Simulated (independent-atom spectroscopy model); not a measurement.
Neutron scattering length density of HfN

Material: HfN, density 13.8 g/cm³ (nominal value). Calculated from tabulated bound coherent scattering lengths (real part) and cross sections, with absorption scaled as 1/v; nuclear scattering only. The compound holds a resonant absorber, so the scattering length and the 1/v rule are uncertain.

Wavelength 10 Å.

- Scattering length density: 7.39 × 10⁻⁶ Å⁻²
- Absorption coefficient: 25.5 cm⁻¹
- Incoherent coefficient: 0.134 cm⁻¹
- N × coherent cross section (no crystal structure): 0.803 cm⁻¹
- 1/e length, absorption and incoherent: 0.391 mm
- X-ray scattering length density at Cu Kα (rₑNΣf₁, Henke): 88.7 × 10⁻⁶ Å⁻²
